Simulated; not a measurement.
CaTiO3:
```
CaTiO3
1.0
    3.84083     0.00000     0.00000
    0.00000     3.84083     0.00000
    0.00000     0.00000     3.84083
Ca Ti O
1 1 3
Direct
  0.50000   0.50000   0.50000
  0.00000   0.00000   0.00000
  0.00000   0.00000   0.50000
  0.00000   0.50000   0.00000
  0.50000   0.00000   0.00000
```

Relaxed with PBEsol. Special points in fractions of this cell's reciprocal vectors: Γ (0.000, 0.000, 0.000); X (0.000, 0.500, 0.000); M (0.500, 0.500, 0.000); R (0.500, 0.500, 0.500).

**Question.** List the band energies nearest the valence-band maximum at these points for PBEsol (plane waves, PAW).

**Answer.** In eV from the valence-band maximum; about four levels below and three above (degenerate sets whole), none deeper than 8.9 eV; points with the same levels are listed once.

```
k                                below           above
-  -----------------------------------  --------------
Γ  -1.24 -1.24 -1.24 -0.44 -0.44 -0.44  1.89 1.89 1.89
X        -2.70 -2.70 -2.07 -0.74 -0.74  2.10 4.02 4.02
M              -2.02 -2.02 -1.72 -0.10  4.02 4.02 4.42
R           -4.42 -4.42 0.00 0.00 0.00  4.71 4.71 4.71
```

Space group Pm-3m (cubic perovskite). The workflow started from an entry of the Crystallography Open Database (COD), which files this formula under 5 space groups. The filed cell is orthorhombic, while the cell relaxed with PBEsol and used here is cubic, without octahedral tilts. At ambient conditions CaTiO3 is orthorhombic with tilted octahedra; the cubic phase is the high-temperature one. No spin polarisation was allowed.

Potentials: the later of the program's two PAW sets.
